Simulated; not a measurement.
Pt₂Ge (space group P-62m)

```
CELL_PARAMETERS angstrom
      6.75720     0.00000     0.00000
     -3.37860     5.85191     0.00000
      0.00000     0.00000     3.46264
ATOMIC_POSITIONS crystal
  Ge 0.66667 0.33333 0.00000
  Ge 0.33333 0.66667 0.00000
  Ge 0.00000 0.00000 0.50000
  Pt 0.62287 0.00000 0.50000
  Pt 0.37713 0.37713 0.50000
  Pt 0.00000 0.62287 0.50000
  Pt 0.00000 0.28493 0.00000
  Pt 0.28493 0.00000 0.00000
  Pt 0.71507 0.71507 0.00000
```

E(V) scan at fixed shape, V₀ the volume above. The atoms relax within the cell's symmetry.

These are PBEsol (plane waves to 420 eV, PAW, scalar-relativistic) values and carry that method's errors. k mesh 8×8×13 (Γ-centred), Fermi-Dirac smearing 0.05 eV. The energy includes the smearing's −TS. Stress and pressure are positive under compression. With the shape held, the modulus is that of even scaling; a crystal free to change shape is softer. Pt2Ge is run without spin polarisation. Pt2Ge was relaxed with its symmetry unable to fall. Spin-orbit coupling is left out, though Pt is heavy. This structure of Pt2Ge comes from the Materials Project and wasn't matched to a measured cell, so whether it has been observed is unchecked. The zero of ΔE is the relaxed starting cell. The last digit holds for this mesh only.

```csv
V (Å³/atom),ΔE (meV/atom)
12.779,withheld
13.388,189.9
13.996,76.5
14.605,17.4
15.214,0.0
15.822,14.2
16.431,51.5
17.039,105.1
17.648,170.3
```

**Question.** Fit a third-order Birch-Murnaghan form (E₀, V₀, B₀, B₀′ free) to the given rows and predict ΔE at V = 12.779.

**Answer.** Least squares on the 8 given rows: ΔE = E₀ + (9V₀B₀/16)·y²·[2 + (B₀′ − 4)y], y = (V₀/V)^(2/3) − 1, with V₀ = 15.214 Å³/atom, B₀ = 202.5 GPa (160.2 GPa = 1 eV/Å³; the term in eV is multiplied by 1000), B₀′ = 6.42, E₀ = 0.39 meV/atom; root-mean-square residual 0.27 meV/atom. At 12.779 the fit gives 378.4 meV/atom; the calculation gives 373.1 meV/atom, so the extrapolation is off by 5.3 (+1.4 %). For the pressure the fit gives 61.3 GPa against the computed 59.1 GPa.

(A scan under strain: stresses follow from slopes of the energy per volume, elastic moduli from its curvatures.)
